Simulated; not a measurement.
An input:

Input:
```yaml
crystal:
  lattice:
    - [-2.615, 2.615, 2.615]
    - [2.615, -2.615, 2.615]
    - [2.615, 2.615, -2.615]
  atoms:
    - { symbol: K, position: [0.0, 0.0, 0.0] }
kpoints:
  mp_grid: { grid: [9, 9, 9] }
basis: { xc_grid: 2 }
hamiltonian:
  xc: pbe
  pseudopotentials: { kind: paw }
scf:
  occupations: { method: gaussian, width: 0.1 }
relax:
  f_tol: 0.02
  max_steps: 150
  cell: {}
output: { eigenvalues: true }
```

Problem. How many symmetry operations and irreducible k-points will the run report?

Solution. 48 operations, 35 of 729 k-points.

Problem. With a cutoff of 420 eV, how many plane waves at Γ?

Solution. 1433.

It took about 5 core-seconds (a rough figure) on shared server cores.

Space group Im-3m (bcc (W type)). The cell was relaxed with PBE under the symmetry of its start.

Potentials: the later of the program's two PAW sets.

The program is a plane-wave DFT code.
